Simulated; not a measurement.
hypothetical SnO₂ (space group P4_2/nmc)

```
SnO2
1.0
    3.59271     0.00000     0.00000
    0.00000     3.59271     0.00000
    0.00000     0.00000     5.53234
Sn O
2 4
Cartesian
  0.00000   0.00000   0.00000
  1.79635   1.79635   2.76617
  0.00000   1.79635   0.97825
  0.00000   1.79635   3.74441
  1.79635   0.00000   1.78792
  1.79635   0.00000   4.55409
```

The numbers are results of PBE (plane waves to 420 eV, PAW, scalar-relativistic), not measurements. Harmonic phonons by density-functional perturbation theory on a 10×10×6 k mesh, in cm⁻¹; i marks imaginary ones, q is in fractions of the reciprocal vectors of the cell shown, and the three acoustic modes at Γ are left out. The non-analytic (LO-TO) term is not included, so polar modes at Γ have their transverse values. SnO2 was placed on the given prototype; in this space group it isn't among the measured cells at hand, so it is a hypothetical phase, unless it forms under other conditions; the measured ambient cells at hand have space group No. 136. SnO2 was relaxed with its symmetry unable to fall.

Question: Does any mode at Γ, X = (0.5, 0.0, 0.0), M = (0.5, 0.5, 0.0), Z = (0.0, 0.0, 0.5) come out imaginary?

Answer: Unstable at this level: the lowest mode is 145i cm⁻¹ at M = (0.5, 0.5, 0.0).

Question: Predict the phonon wavenumbers at Γ, X = (0.5, 0.0, 0.0), M = (0.5, 0.5, 0.0), Z = (0.0, 0.0, 0.5).

Answer: 
```
q                                                                                           wavenumbers (cm⁻¹)
-------------------  -----------------------------------------------------------------------------------------
Γ                                     46 (×2), 127 (×2), 185, 269, 338 (×2), 363, 526, 548 (×2), 550, 682 (×2)
X = (0.5, 0.0, 0.0)    91 (×2), 106 (×2), 207 (×2), 256 (×2), 258 (×2), 355 (×2), 506 (×2), 621 (×2), 659 (×2)
M = (0.5, 0.5, 0.0)  145i (×2), 187 (×2), 190 (×2), 217 (×2), 243 (×2), 383 (×2), 504 (×2), 607 (×2), 654 (×2)
Z = (0.0, 0.0, 0.5)    38i (×2), 32 (×2), 132 (×2), 134 (×2), 340 (×2), 457 (×2), 546 (×2), 548 (×2), 682 (×2)
```
